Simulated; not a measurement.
According to PBEsol in a plane-wave PAW code, ZrGeTe in the tetragonal phase (P4/nmm; Ge on 2a, Te on 2c, Zr on 2c) relaxes to a = 3.845 Å, c = 8.547 Å. Its formation energy from the elements is -0.87 eV/atom, with no fitted shifts.

Electronic character: metallic (no gap). Gap from PBEsol with spin–orbit coupling: none (metallic).

Bader charges are Ge -0.58, Te -0.83, Zr +1.41 e.

The workflow started from an entry of the Crystallography Open Database (COD). Whether it is the stable phase at ambient conditions was not checked. The cell was relaxed with PBEsol under the symmetry of its start; whether a distortion lowers the energy is not shown. The run is not spin-polarised. The references are the lowest solids computed at this level, not always the standard phases. Spin–orbit coupling is left out wherever it is not named.

Potentials: the later of the program's two PAW sets.
